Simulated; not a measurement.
Input file for the program:

Input:
```yaml
crystal:
  lattice:
    - [4.3968973693, 0.0, 0.0]
    - [0.0, 4.3968973693, 0.0]
    - [0.0, 0.0, 7.8560715201]
  atoms:
    - { symbol: La, position: [0.0, 0.0, 0.0] }
    - { symbol: Ga, position: [0.5, 0.0, 0.6697298307] }
    - { symbol: Ga, position: [0.5, 0.0, 0.3302701693] }
    - { symbol: Ga, position: [0.0, 0.5, 0.6697298307] }
    - { symbol: Ga, position: [0.0, 0.5, 0.3302701693] }
    - { symbol: Ga, position: [0.5, 0.5, 0.1540340661] }
    - { symbol: Ga, position: [0.5, 0.5, 0.8459659339] }
    - { symbol: Pd, position: [0.0, 0.0, 0.5] }
kpoints:
  mp_grid: { grid: [9, 9, 5] }
  band_path:
    path:
      - [[0.0, 0.0, 0.0], [0.0, 0.5, 0.0], [0.5, 0.5, 0.0], [0.0, 0.0, 0.0], [0.0, 0.0, 0.5], [0.0, 0.5, 0.5], [0.5, 0.5, 0.5], [0.0, 0.0, 0.5]]  # Γ-X-M-Γ-Z-R-A-Z
      - [[0.0, 0.5, 0.0], [0.0, 0.5, 0.5]]  # X-R
      - [[0.5, 0.5, 0.0], [0.5, 0.5, 0.5]]  # M-A
    npoints: 12
hamiltonian:
  xc: r2scan
  pseudopotentials: { kind: paw }
scf:
  n_extra_bands: 16
  convergence: { dr2_threshold: 0.0000000001 }
  occupations: { method: gaussian, width: 0.1 }
checkpoint: { write: metal.run }
output:
  forces: true
  stress: true
  eigenvalues: true
  cutoff_correction: 700 eV
  dos:
    e_range: [-15.0, 12.0]
    de: 0.05
    nscf_kmesh: { grid: [14, 14, 8] }
    projected: { site_lists: { cell: [Ga, La, Pd] } }
```

Output (shortened):

```
La: projections on atomic orbitals take those of the free atom [Kr 4d10] 4f0 5s2 5p6 5d1 6s2, of charge +0.00 (hamiltonian.pseudopotentials.projection_atoms) …
Pseudopotential: La, paw, valence charge 11
Pseudopotential: Ga, paw, valence charge 13
Pseudopotential: Pd, paw, valence charge 18
Functional definition: r2SCAN
Crystal: 8 atoms, lattice volume = 151.879 Å³
Basis set: ecut = 500 eV, 3817 PW (Γ), exchange–correlation on 144×144×240 points (64 copies of the dense FFT grid, shifted against one another)
Bands: 70, of which v1, the nominal top of the filled ones, is band 54 counted from 1 (53 counted from 0)
Symmetry: 16 space group operations
Space group: P4/mmm (ITA 123), of the structure as read, at distance tolerance 5.3e-5 Å
k-points: 45 of 405
SCF iter   1: F=—  HF=-35996.637930 eV  |F-HF|=—  |Δ(HF+E_count)|=         —  Δρ=1.18e-2  dr2=2.93e-1  dr2_τ=2.46e-2  ethr=1.77e-3  ⟨swp⟩=5.4  Hψ=11212  notcnv=0  defer=1
preconditioner: auto → Kerker (q_TF=auto, 2.574 Å⁻¹)
SCF iter   2: F=—  HF=-35996.702776 eV  |F-HF|=—  |Δ(HF+E_count)|=   6.48e-2  Δρ=4.84e-3  dr2=9.45e-2  dr2_τ=1.21e-3  ethr=2.73e-4  ⟨swp⟩=2.0  Hψ=6077  notcnv=0  defer=423
SCF iter   3: F=—  HF=-35996.691285 eV  |F-HF|=—  |Δ(HF+E_count)|=   1.15e-2  Δρ=2.88e-3  dr2=3.15e-2  dr2_τ=2.40e-4  ethr=8.83e-5  ⟨swp⟩=2.6  Hψ=3418  notcnv=0  defer=423
SCF iter   4: F=—  HF=-35996.687567 eV  |F-HF|=—  |Δ(HF+E_count)|=   3.72e-3  Δρ=8.08e-4  dr2=2.16e-3  dr2_τ=5.13e-5  ethr=2.94e-5  ⟨swp⟩=2.7  Hψ=5247  notcnv=0  defer=423
SCF iter   5: F=—  HF=-35996.687689 eV  |F-HF|=—  |Δ(HF+E_count)|=   1.21e-4  Δρ=5.08e-4  dr2=7.84e-4  dr2_τ=3.74e-5  ethr=2.02e-6  ⟨swp⟩=2.0  Hψ=5322  notcnv=0  defer=420
SCF iter   6: F=—  HF=-35996.687626 eV  |F-HF|=—  |Δ(HF+E_count)|=   6.27e-5  Δρ=2.13e-4  dr2=2.28e-4  dr2_τ=5.49e-6  ethr=7.33e-7  ⟨swp⟩=2.0  Hψ=5110  notcnv=0  defer=420
SCF iter   7: F=—  HF=-35996.687638 eV  |F-HF|=—  |Δ(HF+E_count)|=   1.22e-5  Δρ=9.93e-5  dr2=4.68e-5  dr2_τ=6.84e-7  ethr=2.13e-7  ⟨swp⟩=2.0  Hψ=4963  notcnv=0  defer=419
SCF iter   8: F=—  HF=-35996.687630 eV  |F-HF|=—  |Δ(HF+E_count)|=   8.41e-6  Δρ=2.62e-5  dr2=2.29e-6  dr2_τ=4.28e-8  ethr=4.37e-8  ⟨swp⟩=2.0  Hψ=4956  notcnv=0  defer=419
SCF iter  16: F=-35996.687643 eV  HF=-35996.687643 eV  |F-HF|=7.28e-12  |Δ(HF+E_count)|=  3.64e-11  Δρ=5.96e-8  dr2=1.40e-11  dr2_τ=1.01e-13  ethr=1.00e-12  ⟨swp⟩=3.0  Hψ=10692  notcnv=0
SCF 1 converged in 16 iterations: F = -35996.687643 eV  dr2 = 1.40e-11
NSCF: frozen V_eff on 111 k-points
NSCF: frozen V_eff on 180 k-points
SCF converged after 16 iterations
Free energy (F): -35996.687643 eV
Harris-Foulkes:  -35996.687643 eV  (|F-HF|=7.28e-12)
Internal energy: -35996.676934 eV  (E = F + TS)
E sigma→0 (E₀):  -35996.682288 eV
Entropy (-TS):   -0.010709 eV (-1.339 meV/atom)
Estimated correction to a cutoff of 700 eV: -0.012921 eV
Fermi energy:    12.162996 eV
--- Per-component energies (eV) ---
  E_band       = -432.401130
  E_kinetic    = 1400.304231
  E_local      = -14657.946494  (includes V_loc(G=0)·N_el)
  E_nonlocal   = 2861.652725
  E_hartree    = 6808.205979
  E_xc         = -670.776664
  E_vxc        = -757.657073  (∫ρ·V_xc dr)
  E_paw        = -21221.674853  (= ΣΔE_a)
  E_vpaw       = -2940.758639  (= ΣTr[D̂ρ^β])
  E_aug_tail   = -0.000129  (compensation charges beyond the density's cutoff)
  E_vtau       = 45.592423  (kinetic-family band-sum trace: ∫τ·v_τ [+ j·A + Jᵃ·Aᵃ] dr)
  E_ewald      = -10512.139736
  E_core_change = -4.301993  (= ΣΔE_core)
  E_smearing   = -0.010709  (= −TS)
  E_closure    =  0.000000  (closes the sum)
  Σ components = -35996.687643   (vs F -35996.687643, Δ=0.00e0)
  [band-id]    e_kinetic+e_local+e_nonlocal+2·e_hartree+e_vxc+e_vpaw+e_augmentation_tail+e_vtau = -432.400997   (vs E_band -432.401130, Δ=1.33e-4)
--- Forces (eV/Å), atoms counted from 1 ---
  atom   1  La     0.00000000     0.00000000     0.00000000
  atom   2  Ga     0.00000000     0.00000000     0.00013384
  atom   3  Ga     0.00000000     0.00000000    -0.00013384
  atom   4  Ga     0.00000000     0.00000000     0.00013384
  atom   5  Ga     0.00000000     0.00000000    -0.00013384
  atom   6  Ga     0.00000000     0.00000000    -0.00007304
  atom   7  Ga     0.00000000     0.00000000     0.00007304
  atom   8  Pd     0.00000000     0.00000000     0.00000000
  max |Σ_I F_I| component: 4.16e-17 eV/Å
--- Stress (GPa, compression-positive) ---
        0.000214       0.000000       0.000000
        0.000000       0.000214       0.000000
        0.000000       0.000000      -0.000151
  P = ⅓ Tr σ = 0.0001 GPa (0.001 kbar)
--- Band table (eV; the first three rows and the last of 45) ---
  k-point 0: bands = ["-75.5744", "-40.4968", "-40.4968", "-40.4122", "-22.0520", "-5.4921", "-5.3130", "-5.3130", "-3.6470", "-3.5614", "-3.5614", "-3.5509", "-3.5128", "-3.4703", "-3.4547", "-3.4469", "-3.4224", "-3.4224", "-3.4113", "-3.4095", "-3.4050", …
  k-point 1: bands = ["-75.5744", "-40.4969", "-40.4969", "-40.4122", "-22.0520", "-5.4942", "-5.3129", "-5.3129", "-3.6370", "-3.5528", "-3.5528", "-3.5487", "-3.5156", "-3.4810", "-3.4653", "-3.4515", "-3.4450", "-3.4450", "-3.4171", "-3.4058", "-3.4023", …
  k-point 2: bands = ["-75.5744", "-40.4969", "-40.4969", "-40.4122", "-22.0519", "-5.4975", "-5.3127", "-5.3127", "-3.6136", "-3.5438", "-3.5283", "-3.5283", "-3.5264", "-3.5212", "-3.4869", "-3.4869", "-3.4530", "-3.4499", "-3.4308", "-3.4043", "-3.4006", …
  k-point 44: bands = ["-75.5744", "-40.4976", "-40.4976", "-40.4119", "-22.0305", "-5.5125", "-5.5094", "-5.4269", "-3.5837", "-3.5690", "-3.5555", "-3.5347", "-3.5346", "-3.5229", "-3.4948", "-3.4940", "-3.4425", "-3.3964", "-3.3946", "-3.3795", "-3.3596", …
```

Cost: roughly 6 core-minutes on shared cores.

The workflow started from a Materials Project entry (that database holds measured and hypothetical structures alike); the Crystallography Open Database copy checked does not list it. Whether it is the stable phase at ambient conditions was not checked. The r²SCAN relaxation kept the symmetry of its start; its stability against distortions is not shown here. The run is not spin-polarised. Scalar-relativistic: spin–orbit coupling is off unless named, which matters more the heavier the elements.

Potentials: the later of the program's two PAW sets.

The program is a plane-wave DFT code.
